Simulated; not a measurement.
Phonons of a relaxed structure of ZrC by density-functional perturbation theory (low response-accuracy setting, no LO–TO term) at Γ and zone-boundary points with q components 0 or ½ of the primitive reciprocal vectors. These are PBEsol (plane waves to 420 eV, PAW, scalar-relativistic) values and carry that method's errors. Γ-centred k-mesh 18×18×18, Fermi–Dirac smearing 0.05 eV. The values are rounded to 5 cm⁻¹; in metals and narrow-gap cells they move by 10 % and more with mesh and smearing.

```
CELL_PARAMETERS angstrom
      0.00000     2.33449     2.33449
      2.33449     0.00000     2.33449
      2.33449     2.33449     0.00000
ATOMIC_POSITIONS crystal
  C  0.50000 0.50000 0.50000
  Zr 0.00000 0.00000 0.00000
```

Space group Fm-3m (No. 225), rock salt type.

```
q            wavenumbers (cm⁻¹; i marks imaginary)
-----------  -------------------------------------
Γ                                 0 (×3), 440 (×3)
L (½, 0, 0)           190 (×2), 330, 530 (×2), 665
X (½, ½, 0)           215 (×2), 270, 470 (×2), 545
```

No instability shows at these points (nothing beyond 15i cm⁻¹, the threshold used here). Other wavevectors were not sampled, so this does not prove stability.

No spin polarisation in the result.
